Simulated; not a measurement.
The relaxed structure here is a generated cell of Co: the first start was made by placing the elements on the sites of a structure type, and the end was not matched to a known phase here, so it may be hypothetical. Known forms of Co include space group No. 194.

The end point of a relaxation of Co. The numbers are results of r2SCAN (plane waves to 500 eV, PAW, scalar-relativistic), not measurements.

```
CELL_PARAMETERS angstrom
     -3.03419     3.03419     3.03419
      3.03419    -3.03419     3.03419
      3.03419     3.03419    -3.03419
ATOMIC_POSITIONS crystal
  Co 0.28680 0.28680 0.28680
  Co 0.50000 0.00000 0.21320
  Co 0.00000 0.21320 0.50000
  Co 0.21320 0.50000 0.00000
  Co 0.71320 0.71320 0.71320
  Co 0.50000 0.00000 0.78680
  Co 0.00000 0.78680 0.50000
  Co 0.78680 0.50000 0.00000
```

Question: Determine the symmetry and give the standard cell with its independent sites.

Answer: Space group Ia-3 (No. 206); a = 6.068 Å, b = 6.068 Å, c = 6.068 Å, α = 90.00°, β = 90.00°, γ = 90.00°

```tsv
atom	site	symmetry	x	y	z
Co	16c	.3.	0.1434	0.1434	0.1434
```

This is the AFLOW prototype A_cI16_206_c (as in Si).

Question: Give the shortest distances between elements (the closest pairs, up to four, under 3.6 Å).

Answer: Co–Co 2.17 Å.

| Quantity | Value |
|---|---|
| Volume per atom | 13.97 Å³ |
| Band gap | zero (metallic) |
| Density of states at the Fermi level | about 0.79 states/eV/atom (0.05 eV Fermi–Dirac broadening, 11×11×11 k-mesh) |
| Magnetic moment | net 1.92 μB/atom, ferromagnetic |

Spin state reached: ferromagnetic (net 1.92 μB/atom), from parallel starting moments; other spin orders were not run from this start. r2SCAN tends to overstate moments in metals.

The run could not lose the symmetry of its start, so the end can be a saddle point.
